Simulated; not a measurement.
NbO₂ (rutile)

```
CELL_PARAMETERS angstrom
      9.77897     0.00000     0.00000
      4.88949     4.88949     0.00000
      0.00000     0.00000     2.86664
ATOMIC_POSITIONS crystal
  Nb 0.00000 0.50000 0.50000
  Nb 0.50000 0.50000 0.50000
  Nb 0.00000 0.00000 0.00000
  Nb 0.50000 0.00000 0.00000
  O  0.00000 0.71128 0.00000
  O  0.50000 0.71128 0.00000
  O  0.00000 0.28872 0.00000
  O  0.50000 0.28872 0.00000
  O  0.28872 0.21128 0.50000
  O  0.78872 0.21128 0.50000
  O  0.71128 0.78872 0.50000
  O  0.21128 0.78872 0.50000
```

The atoms are displaced by Q × the pattern below (from a DFPT mode at M = (0.5, 0.5, 0.0), largest move 1; Q in Å), at fixed cell. It is one choice among 2 degenerate patterns. (q is in reciprocal vectors of the primitive cell; the cell shown is doubled to hold the pattern.)

| atom | x | y | z |
|---|---|---|---|
| Nb1 | 0.005 | 0.164 | 0.000 |
| Nb2 | -0.005 | -0.164 | 0.000 |
| Nb3 | -0.200 | 0.115 | 0.000 |
| Nb4 | 0.200 | -0.115 | 0.000 |
| O5 | -0.706 | 0.708 | 0.000 |
| O6 | 0.706 | -0.708 | 0.000 |
| O7 | -0.706 | 0.708 | 0.000 |
| O8 | 0.706 | -0.708 | 0.000 |
| O9 | 0.382 | 0.378 | 0.000 |
| O10 | -0.382 | -0.378 | 0.000 |
| O11 | 0.382 | 0.378 | 0.000 |
| O12 | -0.382 | -0.378 | 0.000 |

These are LDA (plane waves to 420 eV, PAW, scalar-relativistic) values and carry that method's errors. k mesh 10×10×16 (Γ-centred), Fermi-Dirac smearing 0.05 eV. The energy includes the smearing's −TS. With partly filled bands, energies and forces of such displacements shift with the k mesh and the smearing. NbO2 is run without spin polarisation and with no Hubbard U. NbO2 was relaxed with its symmetry unable to fall. This structure of NbO2 comes from the Materials Project and wasn't matched to a measured cell, so whether it has been observed is unchecked; the measured ambient cells at hand have space group No. 88. The zero of ΔE is the undisplaced structure.

| Q (Å) | ΔE (eV/cell) |
|---|---|
| -0.180 | 0.320 |
| -0.120 | 0.138 |
| -0.060 | 0.034 |
| 0.000 | 0.000 |
| 0.060 | 0.034 |
| 0.120 | 0.138 |
| 0.180 | 0.320 |

**Question.** Which DFPT wavenumber at M = (0.5, 0.5, 0.0) belongs to this mode?
A. 230 cm⁻¹
B. 635 cm⁻¹
C. 45 cm⁻¹
D. 328 cm⁻¹

**Answer.** A, 230 cm⁻¹. The curvature of the scan gives 230 cm⁻¹

(A displaced cell: forces are minus the slopes of the energy, force constants its curvatures, and phonons follow from these.)
